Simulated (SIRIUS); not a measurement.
Set-up for a self-consistent single point of Al (Fm-3m, 4 atoms in the cell; from Materials Project mp-134, changed as shown).

```yaml
crystal:
  lattice:
    - [3.94628, 0.00000, 0.00000]
    - [0.00000, 3.94628, 0.00000]
    - [0.00000, 0.00000, 3.94628]
  atoms:
    - { symbol: Al, position: [0.00000, 0.00000, 0.00000] }
    - { symbol: Al, position: [0.00000, 0.50000, 0.50000] }
    - { symbol: Al, position: [0.50000, 0.00000, 0.50000] }
    - { symbol: Al, position: [0.50000, 0.50000, 0.00000] }
```

Computed with LDA (PW92), GBRV LDA ultrasoft pseudopotentials (plane waves; SIRIUS 7.12.0).

SIRIUS settings:

```
key                                                                   value
--------------------------------------  -----------------------------------
parameters.ngridk                                                  12 12 12
parameters.xc_functionals                           [XC_LDA_X, XC_LDA_C_PW]
parameters.gk_cutoff                                           6.325 1/bohr
parameters.pw_cutoff                                          14.143 1/bohr
parameters.smearing                                             fermi_dirac
parameters.smearing_width                                     0.00367493 Ha
potentials                              GBRV LDA ultrasoft pseudopotentials
parameters.electronic_structure_method                      pseudopotential
parameters.num_bands                                                     10
parameters.num_mag_dims                                                   0
parameters.num_dft_iter                                                 100
parameters.energy_tol                                              1e-07 Ha
parameters.density_tol                                                1e-06
mixer.type                                                         anderson
mixer.beta                                                              0.3
mixer.use_hartree                                                      true
```

Results:

| Item | Result |
|---|---|
| Number of valence electrons | 12 |
| Number of bands | 10 |
| Number of k-points after the program's reduction | 84 |
| Number of plane waves (most at a k-point) | 1800 |
| Number of SCF iterations | 10 |
| FFT grid | 36 × 36 × 36 |
| Free energy E − TS | -361.5526 eV |
| Fermi level (on the code's own zero) | 8.43 eV |
| Pressure | 2.50 GPa |

Stress (GPa, positive for compression):
```
2.50  0.00  0.00
0.00  2.50  0.00
0.00  0.00  2.50
```

For comparison: a first run was changed to give this one (lattice scaled by 0.98), and from it to this one the free energy hardly moves (within 1 meV/atom) and the pressure goes from -2.51 to 2.50 GPa.

The structure comes from a collection of computed structures, made at another level of theory; the collection holds predicted forms beside known ones. Its lattice was then scaled.

Cost on one core: about 16 core-seconds (a rough figure).
